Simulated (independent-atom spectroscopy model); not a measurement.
## X-ray reflectivity of MgF₂ / GaN

Calculated: specular X-ray reflectivity by Parratt recursion with Névot-Croce roughness and Henke factors; no beam divergence or background; θ is the grazing angle of incidence, not 2θ. Photon energy 17479.3 eV; layers from the top.

```
layer  density (g/cm³)  thickness (nm)  roughness of its top (nm)
 MgF₂             2.89            9.77                       0.26
  GaN             6.15       substrate                       0.92
```

(θ (°), log₁₀ R): (0.100, -0.01), (0.150, -0.17), (0.200, -1.49), (0.250, -1.89), (0.300, -2.87), (0.350, -3.79), (0.400, -3.11), (0.450, -3.30), (0.500, -3.97), (0.550, -4.36), (0.600, -4.08), (0.650, -4.20), (0.700, -4.56), (0.750, -4.78), (0.800, -4.77), (0.850, -4.86), (0.900, -5.06), (0.950, -5.20), (1.000, -5.28), (1.050, -5.39), (1.100, -5.51), (1.150, -5.63), (1.200, -5.73), (1.250, -5.83), (1.300, -5.94), (1.350, -6.04), (1.400, -6.14), (1.450, -6.24), (1.500, -6.35), (1.550, -6.45), (1.600, -6.54), (1.650, -6.64), (1.700, -6.74), (1.750, -6.84), (1.800, -6.94), (1.850, -7.04), (1.900, -7.14), (1.950, -7.24), (2.000, -7.34), (2.050, -7.44), (2.100, -7.54), (2.150, -7.64), (2.200, -7.74), (2.250, -7.84), (2.300, -7.94), (2.350, -8.04), (2.400, -8.15), (2.450, -8.25), (2.500, -8.36), (2.550, -8.46), (2.600, -8.57), (2.650, -8.67), (2.700, -8.78), (2.750, -8.89), (2.800, -9.00)

The reflectivity stays below one half from 0.2° on. Away from its ends the grid shows 2 minima deeper than 0.02 in log₁₀ R, and log₁₀ R is -9.0 at 2.8°.
